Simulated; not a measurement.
Crystals of one structure type (zinc blende) and one family of elements, relaxed and computed with plane-wave PAW PBEsol.

```
crystal  gap (eV)    ε∞
-------  --------  ----
GaAs         0.42  14.3
InP          0.57  11.6
BAs          1.08  9.87
AlSb         1.14     ?
AlP          1.45  8.30
AlN          3.19  4.65
BN           4.30  4.63
```

Task: Fit a straight line to ln ε∞ against ln E_g and predict the withheld value.

Result: Least squares on the 6 shown rows: ln ε∞ = -0.50 × ln E_g + (2.234), with a scatter of 7 %. For AlSb this gives 8.75. The run itself gave 11.8, outside the scatter: the line misses something about this case.

All cells were relaxed under the symmetry of their starts (and spin orders); stability against distortions was not tested throughout. Spin–orbit coupling is left out wherever it is not named.

Potentials: the later of the program's two PAW sets.
